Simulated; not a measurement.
With plane-wave PAW PBE, MgTiNO in the tetragonal phase (P4/mmm; Ti on 1a, N on 1c, Mg on 1d, O on 1b) relaxes to a = 2.983 Å, c = 4.364 Å. Ti has 6 nearest neighbours from 2.11 Å (octahedral); N has 6 nearest neighbours from 2.11 Å (octahedral); Mg has 6 nearest neighbours from 2.11 Å (octahedral); O has 6 nearest neighbours from 2.11 Å (octahedral). Its formation energy from the elements is -1.98 eV/atom, with no fitted shifts.

Electronic character: metallic (no gap). The magnetic state found is non-magnetic (starting moments vanished).

An equation-of-state fit gives a bulk modulus of 197 GPa.

The start of the workflow was typed in or built on a structure type; neither database checked (COD, Materials Project) lists it. Whether it is the stable phase at ambient conditions was not checked. Symmetry was held in the PBE relaxation; whether a distortion lowers the energy is not shown. The workflow began spin-polarised and lost its moments. The compound may be a true metal, but semilocal functionals without U, or a wrong spin order, can also close a gap. The references are the lowest solids computed at this level, not always the standard phases (solids in place of the gases).

Potentials: the later of the program's two PAW sets.
